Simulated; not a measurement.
Pd:
```yaml
crystal:
  lattice:
    - [2.74937, 0.00000, 0.00000]
    - [-1.37469, 2.38103, 0.00000]
    - [0.00000, 0.00000, 4.59298]
  atoms:
    - { symbol: Pd, position: [0.66667, 0.33333, 0.75000] }
    - { symbol: Pd, position: [0.33333, 0.66667, 0.25000] }
```

Relaxed with r²SCAN. The run started spin-polarised and ended ferromagnetic. Special points in fractions of this cell's reciprocal vectors: Γ (0.000, 0.000, 0.000); M (0.500, 0.000, 0.000); K (0.333, 0.333, 0.000); A (0.000, 0.000, 0.500); L (0.500, 0.000, 0.500); H (0.333, 0.333, 0.500).

List the band energies nearest the Fermi level at these points for r²SCAN in a plane-wave PAW code.

In eV from the Fermi level; about four levels below and three above (degenerate sets whole), none deeper than 8.9 eV; … stands for higher levels left out; points with the same levels are listed once.

```tsv
k	below	above
Γ ↑	-1.94 -1.94 -0.54 -0.54	1.14 …
M ↑	-1.90 -0.32 -0.29 -0.14	2.67 4.67 …
K ↑	-2.14 -0.87 -0.87 -0.70	6.21 …
A ↑	-1.01 -1.01 -1.01 -1.01	…
L ↑	-0.76 -0.76 -0.21 -0.21	2.90 2.90 …
H ↑	-2.12 -2.12 -0.53 -0.53	7.26 7.26 …
Γ ↓	-1.59 -1.59 -0.16 -0.16	1.09 …
M ↓	-2.66 -2.46 -1.96 -1.56	0.11 0.23 0.42
K ↓	-1.69 -0.32 -0.29 -0.29	6.35 …
A ↓	-0.61 -0.61 -0.61 -0.61	…
L ↓	-1.47 -1.47 -0.27 -0.27	0.34 0.34 2.94 2.94
H ↓	-2.66 -2.66 -1.70 -1.70	0.02 0.02 7.40 7.40
```

Space group P6_3/mmc (hcp (Mg type)). The workflow started from a Materials Project entry (that database holds measured and hypothetical structures alike); the Crystallography Open Database copy checked does not list it. It is not the phase usual at ambient conditions (space group No. 225). Symmetry was held in the r²SCAN relaxation; whether a distortion lowers the energy is not shown. Spin order of the final state: ferromagnetic, the only order run, not a proven ground state. Other orbital occupations within this spin state were not tried. Spin–orbit coupling is left out wherever it is not named.

Potentials: the later of the program's two PAW sets.
